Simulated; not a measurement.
# AcSb (space group Pm-3m, from a cell of NdSb)

The computed numbers are results of r²SCAN, scalar-relativistic (no spin polarisation) in a plane-wave PAW code at 600 eV, 8×8×10 k-mesh, Gaussian smearing of 0.05 eV. The datasets are the program's generated set soft_2.

```
Ac Sb
1.0
     4.10224    0.00000    0.00000
     0.00000    4.10224    0.00000
     0.00000    0.00000    4.10318
Ac Sb
1 1
Direct
  0.00000 0.00000 0.00000
  0.50000 0.50000 0.50000
```

The start was a prototype's sites filled with these elements, not a measured cell.

The cell is relaxed to zero pressure at this level.

The cell has space group Pm-3m (read at 0.01 Å). In it the stress is 0.01, 0.01, -0.02, 0.00, 0.00, 0.00 GPa and the largest force component 0.000 eV/Å. Each change below starts from this cell, without further relaxation. Stress is in GPa, positive in compression, in the order xx, yy, zz, yz, xz, xy; energies are counted from the cell above and are free energies with the smearing's entropy, which match forces and stress in a metal.

Q: One atom was moved along a Cartesian axis, and these forces appeared. Which atom, and about how far?
```
atom  Fx (eV/Å)     Fy     Fz
 Ac1      0.247  0.000  0.000
 Sb2     -0.247  0.000  0.000
```

A: Atom 2 (Sb) is moved by 0.20 Å along x; the energy changes by 22.5 meV per cell. Moving the other atom the opposite way is the same thing.

Q: A single strain component, atoms carried along, gave the stress 0.68, 0.68, 1.93, 0.00, 0.00, 0.00. Which component, and about how large?

A: An engineering strain of -2 % in zz; the energy changes by 8.2 meV per cell.

Q: All atoms and the cell are disturbed at random:
```xyz
2
Lattice="4.0787 0.0437 -0.0509 0.0437 4.0613 -0.0377 -0.0509 -0.0377 4.1334" Properties=species:S:1:pos:R:3 pbc="T T T"
Ac    0.0318    0.0026   -0.0274
Sb    2.0039    2.0310    2.0497
```
Give the energy change, the stress and the forces.

A: 5.0 meV per cell; stress 0.72, 1.14, -0.09, -0.14, -0.17, 0.22 GPa.
```
atom  Fx (eV/Å)      Fy      Fz
 Ac1     -0.054   0.014   0.072
 Sb2      0.054  -0.014  -0.072
```

No spin–orbit coupling, a notable omission for heavy elements.

Time and hardware: 4 timed runs behind this (r2SCAN single point; inputs of 2 atoms) needed 18 to 85 s of wall time each, on 2 threads (processor not recorded). The program was a development build.
